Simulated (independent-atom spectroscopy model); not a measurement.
**Mg₂AlCr₃S₈: X-ray fluorescence**

Material: Mg₂AlCr₃S₈, density 3.033 g/cm³ (from a DFT-relaxed cell). Calculated with the Sherman equation for a thick sample under monochromatic light: primary fluorescence only, ideal detector. Only a fixed set of main lines is modelled (Kα, Kβ; from Sc Lℓ, Lη, Lα, Lβ1-4,6,15, Lγ1-3; from Gd Mα and Mβ, which are rough), and Siegbahn partners within 80 eV are merged at their weighted mean. Lines under 1 keV or 0.3 % are left out.

Conditions: 40 keV photons, incidence 45°, take-off 45° from the surface.

```
energy (keV)  assignment  relative intensity  depth (μm)
       2.307     S Kα1,2                 4.5         3.7
       2.464     S Kβ1,3                0.33         4.4
       5.412    Cr Kα1,2               100.0          12
       5.947    Cr Kβ1,3                16.7          15
```

The depth is the 1/e sampling depth of each line in this geometry.

Q: How do the shares of the listed intensity compare with the atomic fractions?

A: Cr: 96.1 % of the intensity, 21.4 % of the atoms; S: 3.9 % of the intensity, 57.1 % of the atoms. Excitation, fluorescence yield and absorption in the matrix differ from line to line. No peak is listed for Mg, Al (not excited, outside the range or under the cut).
